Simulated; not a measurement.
The relaxed structure here is a generated cell of WC: the first start was made by placing the elements on the sites of a structure type, and the end was not matched to a known phase here, so it may be hypothetical. Known forms of WC include space group No. 187.

One stationary structure of WC. Space group Pnma (No. 62). Computed with PBEsol (plane waves to 420 eV, PAW, scalar-relativistic).

```xyz
8
Lattice="5.3550 0.0000 0.0000 0.0000 3.9229 0.0000 0.0000 0.0000 4.0727" Properties=species:S:1:pos:R:3 pbc="T T T"
W      3.7932     2.9422     2.4653
W      4.2394     0.9807     0.4289
W      1.5619     0.9807     1.6074
W      1.1156     2.9422     3.6438
C      3.2957     2.9422     0.3997
C      4.7368     0.9807     2.4360
C      2.0593     0.9807     3.6730
C      0.6182     2.9422     1.6367
```

For WC, the volume per atom is 10.69 Å³. The band gap is zero (metallic) and the density of states at the Fermi level is about 0.25 states/eV/atom (0.05 eV Fermi–Dirac broadening, 9×12×12 k-mesh). The shortest distances is C–W 2.07 Å; C–C 2.45 Å; W–W 2.86 Å and the k-mesh comes out as 9×12×12.

Band energies at high-symmetry points (eV from the Fermi level; labels of this space group; no spin-orbit coupling), from −5 eV up to 3.1 eV:

| point | energies |
|---|---|
| Γ | -4.80 -4.08 -3.99 -3.67 -3.19 -2.55 -2.46 -2.25 -1.54 -1.50 -0.41 -0.05 0.84 0.87 2.09 2.38 2.69 |
| X | -4.78 -4.78 -4.06 -4.06 -3.74 -3.74 -1.88 -1.88 -1.86 -1.86 0.40 0.40 1.88 1.88 2.42 2.42 2.79 2.79 |
| S | -4.04 -4.04 -4.04 -4.04 -2.81 -2.81 -2.81 -2.81 -2.27 -2.27 -2.27 -2.27 1.50 1.50 1.50 1.50 |
| Y | -4.44 -4.44 -3.57 -3.57 -2.97 -2.97 -2.65 -2.65 -2.47 -2.47 -2.02 -2.02 0.82 0.82 1.72 1.72 2.93 2.93 |
| Z | -3.62 -3.62 -2.69 -2.69 -0.96 -0.96 -0.75 -0.75 0.05 0.05 1.38 1.38 |
| U | -3.76 -3.76 -3.42 -3.42 -0.72 -0.72 -0.14 -0.14 1.35 1.35 1.89 1.89 2.91 2.91 |
| R | -4.72 -4.72 -4.72 -4.72 -3.77 -3.77 -3.77 -3.77 -0.93 -0.93 -0.93 -0.93 1.99 1.99 1.99 1.99 |
| T | -4.77 -4.77 -3.75 -3.75 -2.21 -2.21 -1.89 -1.89 -1.02 -1.02 0.64 0.64 1.65 1.65 |

No spin polarisation in the result.

The run could not lose the symmetry of its start; a randomly shaken copy of 8 atoms returns to this structure.
